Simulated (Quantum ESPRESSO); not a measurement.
Electric field gradients in Tl4IBr3 (changed cell)

```xyz
8
Lattice="6.8353 0.0000 0.0000 0.0000 6.8353 0.0000 0.0000 0.0000 6.8353" Properties=species:S:1:pos:R:3 pbc="T T T"
Tl     0.0000     0.0000     0.0000
I      3.4176     0.0000     0.0000
Tl     0.0000     3.4176     3.4176
Br     3.4176     3.4176     3.4176
Tl     3.4176     0.0000     3.4176
Br     0.0000     0.0000     3.4176
Tl     3.4176     3.4176     0.0000
Br     0.0000     3.4176     0.0000
```
The cell was made here from a computed Materials Project entry: one of 4 Br replaced by I, cell and atoms relaxed (PBE without dispersion, pw.x of a modified build of Quantum ESPRESSO, symmetry kept). The parent is TlBr in Fm-3m; whether this form has been observed was not checked. The swapped cell is a model, not a known phase. Stability against distortions was not tested.

Computed: field gradients by PBE PAW (JTH datasets; density from pw.x of Quantum ESPRESSO, gradients reconstructed from it by a script), 20 Ha, k-mesh 4×4×4 through Γ.

```json
[
 {"site": "Tl1 (atoms 1, 5, 7)", "site symmetry": "4/mmm", "Vzz (a.u.)": "-0.762", "η_Q": "0.00", "∣C_Q∣ (MHz)": "–"},
 {"site": "I (atom 2)", "site symmetry": "m-3m", "Vzz (a.u.)": "0", "η_Q": "–", "∣C_Q∣ (MHz)": "0 (¹²⁷I)"},
 {"site": "Tl2 (atom 3)", "site symmetry": "m-3m", "Vzz (a.u.)": "0", "η_Q": "–", "∣C_Q∣ (MHz)": "–"},
 {"site": "Br (atoms 4, 6, 8)", "site symmetry": "4/mmm", "Vzz (a.u.)": "under 0.02", "η_Q": "–", "∣C_Q∣ (MHz)": "under 1.5 (⁷⁹Br)"}
]
```

Quadrupole moments taken as inputs (sizes, barn, from the tables of PySCF and pymatgen): ¹²⁷I 0.696, ⁷⁹Br 0.313.

Principal values are ordered |Vxx| ≤ |Vyy| ≤ |Vzz|, η = (Vxx − Vyy)/Vzz, and C_Q = eQVzz/h is given by its size. Cores are frozen. Tl had no test against all-electron runs. Spin–orbit coupling is left out, a limit on Tl.
